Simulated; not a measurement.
A starting guess for NaSn4Se8:

```yaml
crystal:
  lattice:
    - [7.70000, 0.00000, 0.00000]
    - [-3.85000, 6.66840, 0.00000]
    - [0.00000, 0.00000, 6.70348]
  atoms:
    - { symbol: Se, position: [0.33333, 0.16667, 0.78477] }
    - { symbol: Se, position: [0.33333, 0.66667, 0.78477] }
    - { symbol: Se, position: [0.83333, 0.16667, 0.78477] }
    - { symbol: Se, position: [0.83333, 0.66667, 0.78477] }
    - { symbol: Sn, position: [0.00000, 0.00000, 0.00000] }
    - { symbol: Sn, position: [0.00000, 0.50000, 0.00000] }
    - { symbol: Sn, position: [0.50000, 0.00000, 0.00000] }
    - { symbol: Sn, position: [0.50000, 0.50000, 0.00000] }
    - { symbol: Se, position: [0.16667, 0.33333, 0.21523] }
    - { symbol: Se, position: [0.16667, 0.83333, 0.21523] }
    - { symbol: Se, position: [0.66667, 0.33333, 0.21523] }
    - { symbol: Se, position: [0.66667, 0.83333, 0.21523] }
    - { symbol: Na, position: [0.00000, 0.00000, 0.50000] }
```

**Question.** What pressure and largest force component does DFT-PBE+D3(BJ) with PAW potentials find here?

**Answer.** 6.2 GPa and 1.68 eV/Å.

**Question.** Cell and atoms are relaxed under the start's symmetry. What changes?

**Answer.** The volume grows by 3.0 % and the energy changes by -83 meV/atom; space group P-3m1. Structure at the end of this first relaxation, on a coarse k-mesh:
```yaml
crystal:
  lattice:
    - [7.72166, 0.00000, 0.00000]
    - [-3.86083, 6.68716, 0.00000]
    - [0.00000, 0.00000, 6.86528]
  atoms:
    - { symbol: Se, position: [0.33994, 0.16997, 0.76458] }
    - { symbol: Se, position: [0.33333, 0.66667, 0.76881] }
    - { symbol: Se, position: [0.83003, 0.16997, 0.76458] }
    - { symbol: Se, position: [0.83003, 0.66006, 0.76458] }
    - { symbol: Sn, position: [0.00000, 0.00000, 0.00000] }
    - { symbol: Sn, position: [0.00000, 0.50000, 0.00000] }
    - { symbol: Sn, position: [0.50000, 0.00000, 0.00000] }
    - { symbol: Sn, position: [0.50000, 0.50000, 0.00000] }
    - { symbol: Se, position: [0.16997, 0.33994, 0.23542] }
    - { symbol: Se, position: [0.16997, 0.83003, 0.23542] }
    - { symbol: Se, position: [0.66667, 0.33333, 0.23119] }
    - { symbol: Se, position: [0.66006, 0.83003, 0.23542] }
    - { symbol: Na, position: [0.00000, 0.00000, 0.50000] }
```

A made-up cell: layered 1T-SnSe2 with Na put between the layers, one Na for four SnSe2 cells; neither database checked (COD, Materials Project) lists it. Its standing as an ambient phase is unchecked. The cell was relaxed with PBE+D3(BJ) under the symmetry of its start; its stability against distortions is not shown here. Spin–orbit coupling is left out wherever it is not named.

Potentials: the later of the program's two PAW sets.
